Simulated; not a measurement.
An input:

Input:
```yaml
crystal:
  lattice:
    - [1.49756, -4.55363, 0.0]
    - [1.49756, 4.55363, 0.0]
    - [0.0, 0.0, 3.75857]
  atoms:
    - { symbol: W, position: [0.639, 0.361, 0.25], spin: 0.0 }
    - { symbol: Co, position: [0.918, 0.082, 0.25], spin: 3.0 }
    - { symbol: W, position: [0.361, 0.639, 0.75], spin: 0.0 }
    - { symbol: Co, position: [0.082, 0.918, 0.75], spin: 3.0 }
kpoints:
  mp_grid: { grid: [12, 12, 9] }
basis: { xc_grid: 2 }
hamiltonian:
  xc: pbesol
  pseudopotentials: { paw: { folder: ./paw }, kind: paw }
magnetization: { spin_polarized: true }
scf:
  occupations: { method: gaussian, width: 0.1 }
relax:
  f_tol: 0.02
  max_steps: 150
  cell: {}
output: { eigenvalues: true, populations: true }
```

### Question
How many symmetry operations and irreducible k-points will the run report?

### Answer
8 operations, 215 of 1296 k-points.

### Question
With a cutoff of 420 eV, how many plane waves at Γ?

### Answer
991.

It took roughly 14 core-minutes on shared server cores.

Space group Cmcm. The start of the workflow was typed in or built on a structure type; neither database checked (COD, Materials Project) lists it. Its standing as an ambient phase is unchecked. The PBEsol relaxation kept the symmetry of its start; whether a distortion lowers the energy is not shown. The workflow began spin-polarised and lost its moments. Spin–orbit coupling is left out wherever it is not named.

Potentials: the earlier of the program's two PAW sets. The files were generated under PBE; for other functionals the program regenerates the frozen cores, and for LDA and PBEsol the local potential too.

The program is a plane-wave DFT code.
